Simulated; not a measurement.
**Question.** Free-standing sheets of Ge3H, diamond (111) sheet of 3 bilayers layer and PbS, Aem2 layer are relaxed with the unnamed program at the r²SCAN+D4 level (PAW), and their levels computed with HSE06. Aligned at the vacuum level, what band offsets and what type of junction result?

**Answer.** Ge3H: VBM -4.73, CBM -3.53 eV; PbS: VBM -4.90, CBM -2.42 eV. Valence offset 0.17 eV (Ge3H higher), conduction offset 1.11 eV (Ge3H lower): type I (straddling).

Natural alignment of Kohn–Sham levels: no interface dipole, strain or quasiparticle shift.

All cells were relaxed under the symmetry of their starts (and spin orders); stability against distortions was not tested throughout. Scalar-relativistic: spin–orbit coupling is off unless named, which matters more the heavier the elements. Constructed layers (a layer type filled with these elements): Ge3H, diamond (111) sheet of 3 bilayers layer.

Potentials: the later of the program's two PAW sets.

Edges and masses are those of Kohn–Sham bands, whose gap is no quasiparticle gap.
